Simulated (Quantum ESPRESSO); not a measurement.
KNaMg$_{2}$F$_{6}$, space group P4/mmm (No. 123):

```
KMg2NaF6
1.0
    4.04766     0.00000     0.00000
    0.00000     4.04766     0.00000
    0.00000     0.00000     7.83497
K Na Mg F
1 1 2 6
Direct
  0.50000   0.50000   0.50000
  0.50000   0.50000   0.00000
  0.00000   0.00000   0.24694
  0.00000   0.00000   0.75306
  0.50000   0.00000   0.24301
  0.50000   0.00000   0.75699
  0.00000   0.50000   0.24301
  0.00000   0.50000   0.75699
  0.00000   0.00000   0.00000
  0.00000   0.00000   0.50000
```
The cell was made here from a computed Materials Project entry: strained by -2 % along the unique axis and by +1 % across it, atoms relaxed (PBE without dispersion, pw.x of a modified build of Quantum ESPRESSO, symmetry kept). The parent is KNaMg2F6 in P4/mmm; whether this form has been observed was not checked. Stability against distortions was not tested.

| site | Wyckoff letter | site symmetry |
|---|---|---|
| K | d | 4/mmm |
| Na | c | 4/mmm |
| Mg | g | 4mm |
| F1 | i | 2mm |
| F2 | a | 4/mmm |
| F3 | b | 4/mmm |

Cores are frozen. Against all-electron runs on small test molecules, this scheme's |Vzz| missed by −6 to +4 % (−29 % in KF) on F. Mg had no test against all-electron runs.

Where does symmetry force the field gradient to vanish or to be axial, and what does a PBE PAW density (pw.x of Quantum ESPRESSO, JTH datasets) with the all-electron reconstruction of Petrilli and co-workers give?


```tsv
site	by symmetry	Vzz (a.u.)	η_Q
K	axial, η = 0 (an axis of order 3 or more)	under 0.02	–
Na	axial, η = 0 (an axis of order 3 or more)	under 0.02	–
Mg	axial, η = 0 (an axis of order 3 or more)	-0.089	0.00
F1	η is free	0.430	0.13
F2	axial, η = 0 (an axis of order 3 or more)	0.377	0.00
F3	axial, η = 0 (an axis of order 3 or more)	0.466	0.00
```
